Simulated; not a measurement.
**Cr2PbO3 (P4mm) at 3 levels of theory**

One geometry, relaxed with PBE; plane waves with PAW potentials, scalar-relativistic. Collinear spin, ending at 0.0 μB a primitive cell. +U rows take U_eff Cr 3.70 eV on the d shells. Gaps are the least over mesh and band path; pressure is positive in compression.

```
Cr Pb O
1.0
     3.88699    0.00000    0.00000
     0.00000    3.88699    0.00000
     0.00000    0.00000    5.96110
Cr Pb O
2 1 3
Direct
  0.50000 0.50000 0.15420
  0.00000 0.00000 0.03408
  0.00000 0.00000 0.53980
  0.50000 0.00000 0.07488
  0.00000 0.50000 0.07488
  0.50000 0.50000 0.46460
```

| level | cutoff (eV) | k mesh | gap (eV) | pressure (GPa) | largest moment (μB) |
| --- | --- | --- | --- | --- | --- |
| PBE | 420 | 8×8×6 | 0 | 0.0 | 2.38 |
| r2SCAN | 500 | 8×8×6 | 0 | -1.4 | 2.58 |
| PBE+U | 420 | 8×8×6 | 0 | 5.3 | 2.70 |

The state reached may not be the lowest one. Spin-orbit coupling matters for the bands of heavy elements and is left out.

The cell was found from a structure generator's guess, not taken from experiment.

Time and hardware: 5 of the runs behind this (inputs of 6 atoms; 1 unconverged or failed) lasted 2 to 9.6 min of wall time each (median 4.7 min), on one thread of Arm Neoverse V1. The hosts were shared with other jobs. The program was a development build.
